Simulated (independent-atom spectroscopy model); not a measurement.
GdTl₃: calculated X-ray and electron spectroscopy data

Density 12.401 g/cm³ (from a cell in the Crystallography Open Database); formula mass 770 g/mol; mass fractions Gd 20.4 %, Tl 79.6 %.

**Photon attenuation.** Computed as the mass-weighted sum of elemental attenuation coefficients from the Elam tables.

```csv
hν (keV),μ/ρ (cm²/g),half-value layer (mm),photo (%),coherent (%),incoherent (%)
8.048,254.9,0.00219,97.8,2.2,0.0
14.2,121.3,0.00461,97.3,2.7,0.0
20,75.44,0.00741,97.0,2.9,0.1
30,26.34,0.0212,94.8,4.8,0.3
46.5,8.396,0.0666,90.8,8.0,1.1
200,0.8846,0.632,83.3,6.5,10.2
300,0.3613,1.55,70.0,7.5,22.5
356,0.2597,2.15,62.8,7.6,29.6
661.7,0.1037,5.39,35.7,5.8,58.5
```

**Electron-excited X-ray lines.** Simulated for a thin foil from relativistic binary-encounter-Bethe cross sections with tabulated yields, Coster-Kronig feeding and branching; no absorption or detector response. Only a fixed set of main lines is modelled (Kα, Kβ; from Sc Lℓ, Lη, Lα, Lβ1-4,6,15, Lγ1-3; from Gd Mα and Mβ, which are rough), and Siegbahn partners within 80 eV are merged at their weighted mean. Lines under 0.5 % are left out.

Conditions: 120 keV beam, spectrum up to 20 keV.

| energy (keV) | assignment | relative intensity |
| --- | --- | --- |
| 1.185 | Gd Mα1,2 | 11.6 |
| 1.217 | Gd Mβ | 4.6 |
| 2.270 | Tl Mα1,2 | 100.0 |
| 2.362 | Tl Mβ | 52.4 |
| 5.362 | Gd Lℓ | 0.77 |
| 6.054 | Gd Lα1,2 | 18.6 |
| 6.687 | Gd Lβ4 | 1.6 |
| 6.713 | Gd Lβ1 | 8.3 |
| 6.832 | Gd Lβ3 | 2.3 |
| 7.102 | Gd Lβ2,15 | 3.2 |
| 7.790 | Gd Lγ1 | 1.5 |
| 8.098 | Gd Lγ2,3 | 0.94 |
| 8.953 | Tl Lℓ | 2.9 |
| 10.172 | Tl Lα2 | 5.7 |
| 10.268 | Tl Lα1 | 50.5 |
| 10.994 | Tl Lη | 0.52 |
| 11.812 | Tl Lβ6 | 0.72 |
| 11.931 | Tl Lβ4 | 2.5 |
| 12.213 | Tl Lβ1 | 19.3 |
| 12.269 | Tl Lβ2,15 | 10.7 |
| 12.390 | Tl Lβ3 | 2.8 |
| 14.291 | Tl Lγ1 | 3.9 |
| 14.625 | Tl Lγ2 | 0.63 |
| 14.738 | Tl Lγ3 | 0.77 |

**X-ray optical constants.** With n = 1 − δ + iβ, δ and β are computed by summing Henke factors over the formula unit; they are rough near edges. The attenuation length counts photoabsorption alone, and no critical angle is given where β exceeds 0.3 δ.

```tsv
hν (eV)	δ	β	attenuation length (μm)	critical angle (°)
277	5.181e-03	5.544e-03	0.0642	–
328	4.270e-03	5.079e-03	0.0592	–
929.7	1.370e-03	7.288e-04	0.146	–
1740	4.731e-04	1.680e-04	0.338	–
2130	3.064e-04	8.805e-05	0.526	1.42
2293.2	2.425e-04	6.879e-05	0.625	1.26
4240	1.050e-04	2.832e-05	0.822	0.830
5414.7	6.603e-05	1.213e-05	1.50	0.658
22162.9	4.142e-06	3.098e-07	14.4	0.165
```

The total electron density is 2.98 per Å³.

**Photoelectron survey.** Simulated survey. Each area is atoms × Dirac-Hartree-Slater cross section × dipole angular factor (unpolarised light) × TPP-2M mean free path, with flat transmission and tabulated elemental binding energies, so there are no chemical shifts. The TPP-2M gap parameter is set to 0, which shortens the paths if the solid is an insulator. At this photon energy non-dipole terms are ignored and TPP-2M is extrapolated. Listed are full shells bound by more than 14 eV, with kinetic energy above 150 eV and area above 1 % of the strongest (a doublet is listed only if both partners pass the cuts on binding and kinetic energy, and then whole if its stronger partner passes 1 %); Auger lines and the 2s levels of N, O and F are left out, and shallow levels are bands in real solids.

Conditions: photon energy 5414.7 eV, 45° between source and analyser.

```
binding energy (eV)  assignment  relative intensity
               73.5    Tl 5p3/2                 4.7
               94.6    Tl 5p1/2                 2.6
              117.8    Tl 4f7/2                 5.7
              122.2    Tl 4f5/2                 4.6
              136.0       Tl 5s                 2.3
              142.6       Gd 4d                 4.7
              271.0    Gd 4p3/2                 3.9
              286.0    Gd 4p1/2                 2.2
              378.6       Gd 4s                 1.9
              385.0    Tl 4d5/2                27.0
              405.7    Tl 4d3/2                19.8
              609.5    Tl 4p3/2                24.0
              720.5    Tl 4p1/2                12.5
              846.2       Tl 4s                 9.4
             1189.6    Gd 3d5/2                12.5
             1221.9    Gd 3d3/2                 9.0
             1544.0    Gd 3p3/2                14.4
             1688.0    Gd 3p1/2                 7.7
             1881.0       Gd 3s                 5.6
             2389.0    Tl 3d5/2               100.0
             2485.0    Tl 3d3/2                71.9
             2957.0    Tl 3p3/2                59.5
             3416.0    Tl 3p1/2                24.6
             3704.0       Tl 3s                14.0
```
